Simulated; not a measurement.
Y3Si5:
```
CELL_PARAMETERS angstrom
      6.49870     0.00000     0.00000
     -3.24935     5.62804     0.00000
      0.00000     0.00000     4.15446
ATOMIC_POSITIONS crystal
  Y  0.00000 0.64556 0.00000
  Y  0.64556 0.00000 0.00000
  Y  0.35444 0.35444 0.00000
  Si 0.66667 0.33333 0.50000
  Si 0.33333 0.66667 0.50000
  Si 0.00000 0.26261 0.50000
  Si 0.26261 0.00000 0.50000
  Si 0.73739 0.73739 0.50000
```

Relaxed with PBEsol. Special points in fractions of this cell's reciprocal vectors: Γ (0.000, 0.000, 0.000); M (0.500, 0.000, 0.000); K (0.333, 0.333, 0.000); A (0.000, 0.000, 0.500); L (0.500, 0.000, 0.500); H (0.333, 0.333, 0.500).

**Question.** List the band energies nearest the Fermi level at these points for PBEsol (plane waves, PAW).

**Answer.** In eV from the Fermi level; about four levels below and three above (degenerate sets whole), none deeper than 8.9 eV; points with the same levels are listed once.

```tsv
k	below	above
Γ	-1.62 -1.62 -1.05 -1.05 -0.46	0.91 1.12 1.81 1.81
M	-1.96 -1.95 -0.65 -0.05	0.78 0.94 1.71
K	-1.99 -1.99 -1.99 -1.24 -1.10 -1.10	1.40 1.40 1.59 1.59
A	-2.42 -2.27 -2.27 -1.49	0.18 0.18 0.50 0.50
L	-2.69 -2.22 -2.01 -1.54	0.19 0.49 1.42
H	-2.05 -2.05 -1.79 -1.79	0.06 0.34 0.34
```

Space group P-62m. The start of the workflow was typed in or built on a structure type; neither database checked (COD, Materials Project) lists it. Whether it is the stable phase at ambient conditions was not checked. The cell was relaxed with PBEsol under the symmetry of its start; of distortions, only those at the zone centre were tested. The run is not spin-polarised. Scalar-relativistic: spin–orbit coupling is off unless named, which matters more the heavier the elements.

Potentials: the earlier of the program's two PAW sets. The files were generated under PBE; for other functionals the program regenerates the frozen cores, and for LDA and PBEsol the local potential too.
